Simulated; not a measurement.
A run. Input:

Input:
```yaml
crystal:
  lattice:
    - [0.0, 2.9520713119, 2.9520713119]
    - [2.9520713119, 0.0, 2.9520713119]
    - [2.9520713119, 2.9520713119, 0.0]
  atoms:
    - { symbol: Al, position: [0.25, 0.25, 0.25] }
    - { symbol: Al, position: [0.75, 0.75, 0.75] }
    - { symbol: Pt, position: [0.0, 0.0, 0.0] }
kpoints:
  mp_grid: { grid: [12, 12, 12] }
  band_path:
    path:
      - [[0.0, 0.0, 0.0], [0.5, 0.0, 0.5], [0.625, 0.25, 0.625]]  # Γ-X-U
      - [[0.375, 0.375, 0.75], [0.0, 0.0, 0.0], [0.5, 0.5, 0.5], [0.5, 0.25, 0.75], [0.5, 0.0, 0.5]]  # K-Γ-L-W-X
    npoints: 18
hamiltonian:
  xc: r2scan
  pseudopotentials: { kind: paw }
scf:
  n_extra_bands: 8
  convergence: { dr2_threshold: 0.0000000001 }
  occupations: { method: gaussian, width: 0.1 }
checkpoint: { write: metal.run }
output:
  forces: true
  stress: true
  eigenvalues: true
  cutoff_correction: 700 eV
  dos:
    e_range: [-15.0, 12.0]
    de: 0.05
    nscf_kmesh: { grid: [18, 18, 18] }
    projected: { site_lists: { cell: [Al, Pt] } }
```

Output (shortened):

```
Pseudopotential: Al, paw, valence charge 3
Pseudopotential: Pt, paw, valence charge 18
Functional definition: r2SCAN
Crystal: 3 atoms, lattice volume = 51.453 Å³
Basis set: ecut = 500 eV, 1291 PW (Γ), exchange–correlation on 128×128×128 points (64 copies of the dense FFT grid, shifted against one another)
Bands: 20, of which v1, the nominal top of the filled ones, is band 12 counted from 1 (11 counted from 0)
Symmetry: 48 space group operations
Space group: Fm-3m (ITA 225), of the structure as read, at distance tolerance 3.7e-5 Å
k-points: 72 of 1728
SCF iter   1: F=—  HF=-13620.481827 eV  |F-HF|=—  |Δ(HF+E_count)|=         —  Δρ=8.89e-3  dr2=6.36e-2  dr2_τ=4.13e-2  ethr=1.77e-3  ⟨swp⟩=5.4  Hψ=7501  notcnv=0  defer=43
preconditioner: auto → Kerker (q_TF=auto, 2.403 Å⁻¹)
SCF iter   2: F=—  HF=-13620.508401 eV  |F-HF|=—  |Δ(HF+E_count)|=   2.66e-2  Δρ=3.10e-3  dr2=5.56e-3  dr2_τ=2.15e-3  ethr=2.65e-4  ⟨swp⟩=2.9  Hψ=2969  notcnv=0  defer=159
SCF iter   3: F=—  HF=-13620.508756 eV  |F-HF|=—  |Δ(HF+E_count)|=   3.55e-4  Δρ=1.79e-3  dr2=1.56e-3  dr2_τ=2.97e-5  ethr=2.32e-5  ⟨swp⟩=1.2  Hψ=1328  notcnv=0  defer=159
SCF iter   4: F=—  HF=-13620.508667 eV  |F-HF|=—  |Δ(HF+E_count)|=   8.88e-5  Δρ=3.40e-4  dr2=6.71e-5  dr2_τ=3.75e-6  ethr=6.51e-6  ⟨swp⟩=2.0  Hψ=2058  notcnv=0  defer=159
SCF iter   5: F=—  HF=-13620.508677 eV  |F-HF|=—  |Δ(HF+E_count)|=   9.97e-6  Δρ=7.07e-5  dr2=3.37e-6  dr2_τ=5.84e-7  ethr=2.80e-7  ⟨swp⟩=2.5  Hψ=1849  notcnv=0  defer=159
SCF iter   6: F=—  HF=-13620.508680 eV  |F-HF|=—  |Δ(HF+E_count)|=   2.17e-6  Δρ=3.04e-5  dr2=8.95e-7  dr2_τ=1.78e-8  ethr=1.40e-8  ⟨swp⟩=2.1  Hψ=1841  notcnv=0  defer=159
SCF iter   7: F=—  HF=-13620.508679 eV  |F-HF|=—  |Δ(HF+E_count)|=   5.18e-7  Δρ=7.13e-6  dr2=5.94e-8  dr2_τ=4.89e-9  ethr=3.73e-9  ⟨swp⟩=2.6  Hψ=1834  notcnv=0  defer=159
SCF iter   8: F=—  HF=-13620.508679 eV  |F-HF|=—  |Δ(HF+E_count)|=   3.74e-9  Δρ=1.25e-6  dr2=8.14e-10  dr2_τ=1.20e-10  ethr=2.48e-10  ⟨swp⟩=2.5  Hψ=1790  notcnv=0  defer=159
SCF iter   9: F=-13620.508679 eV  HF=-13620.508679 eV  |F-HF|=0.00e0  |Δ(HF+E_count)|=  1.64e-10  Δρ=2.39e-7  dr2=2.48e-11  dr2_τ=3.94e-12  ethr=1.00e-12  ⟨swp⟩=10.0  Hψ=7183  notcnv=0
SCF 1 converged in 9 iterations: F = -13620.508679 eV  dr2 = 2.48e-11
NSCF: frozen V_eff on 110 k-points
NSCF: frozen V_eff on 195 k-points
SCF converged after 9 iterations
Free energy (F): -13620.508679 eV
Harris-Foulkes:  -13620.508679 eV  (|F-HF|=0.00e0)
Internal energy: -13620.503399 eV  (E = F + TS)
E sigma→0 (E₀):  -13620.506039 eV
Entropy (-TS):   -0.005280 eV (-1.760 meV/atom)
Estimated correction to a cutoff of 700 eV: -0.002237 eV
Fermi energy:    11.369040 eV
--- Per-component energies (eV) ---
  E_band       = -329.517555
  E_kinetic    = 687.702618
  E_local      = -2702.446432  (includes V_loc(G=0)·N_el)
  E_nonlocal   = 217.861112
  E_hartree    = 1076.119866
  E_xc         = -326.189951
  E_vxc        = -404.856084  (∫ρ·V_xc dr)
  E_paw        = -10425.918193  (= ΣΔE_a)
  E_vpaw       = -305.180454  (= ΣTr[D̂ρ^β])
  E_aug_tail   = 0.000152  (compensation charges beyond the density's cutoff)
  E_vtau       = 25.161570  (kinetic-family band-sum trace: ∫τ·v_τ [+ j·A + Jᵃ·Aᵃ] dr)
  E_ewald      = -2147.280859
  E_core_change = -0.351711  (= ΣΔE_core)
  E_smearing   = -0.005280  (= −TS)
  E_closure    = 0.000000  (closes the sum)
  Σ components = -13620.508679   (vs F -13620.508679, Δ=0.00e0)
  [band-id]    e_kinetic+e_local+e_nonlocal+2·e_hartree+e_vxc+e_vpaw+e_augmentation_tail+e_vtau = -329.517787   (vs E_band -329.517555, Δ=-2.32e-4)
--- Forces (eV/Å), atoms counted from 1 ---
  atom   1  Al     0.00000000     0.00000000     0.00000000
  atom   2  Al     0.00000000     0.00000000     0.00000000
  atom   3  Pt     0.00000000     0.00000000     0.00000000
  max |Σ_I F_I| component: 3.47e-17 eV/Å
--- Stress (GPa, compression-positive) ---
       -0.003431       0.000000       0.000000
        0.000000      -0.003431       0.000000
        0.000000       0.000000      -0.003431
  P = ⅓ Tr σ = -0.0034 GPa (-0.034 kbar)
--- Band table (eV; the first three rows and the last of 72) ---
  k-point 0: bands = ["-89.6618", "-43.2837", "-43.2837", "-43.2837", "0.5798", "5.9870", "5.9870", "5.9870", "7.4029", "7.4029", "15.0360", "15.3252", "15.3252", "15.3252", "17.1376", "17.1376", "17.1376", "18.2530", "18.2530", "18.2530"]
  k-point 1: bands = ["-89.6618", "-43.2840", "-43.2838", "-43.2838", "0.6812", "5.9321", "6.0217", "6.0217", "7.3912", "7.3912", "14.0407", "15.0409", "15.0409", "15.1785", "17.4556", "17.4556", "17.9045", "18.0258", "18.0258", "18.2013"]
  k-point 2: bands = ["-89.6618", "-43.2845", "-43.2839", "-43.2839", "0.9805", "5.7851", "6.1123", "6.1123", "7.3730", "7.3730", "12.1931", "14.4273", "14.4273", "15.4580", "17.5871", "17.5871", "17.6695", "18.2066", "18.2066", "18.8952"]
  k-point 71: bands = ["-89.6617", "-43.2859", "-43.2859", "-43.2849", "5.0700", "5.0700", "5.5944", "5.9718", "7.3484", "7.8773", "8.4155", "8.4155", "10.4108", "16.9816", "16.9816", "17.9791", "18.1085", "22.2114", "24.1661", "24.1661"]
```

Cost: about 25 core-seconds (a rough figure) on shared cores.

Symmetry was held in the r²SCAN relaxation. The run is not spin-polarised. Spin–orbit coupling is left out wherever it is not named.

Potentials: the later of the program's two PAW sets.

The program is a plane-wave DFT code.
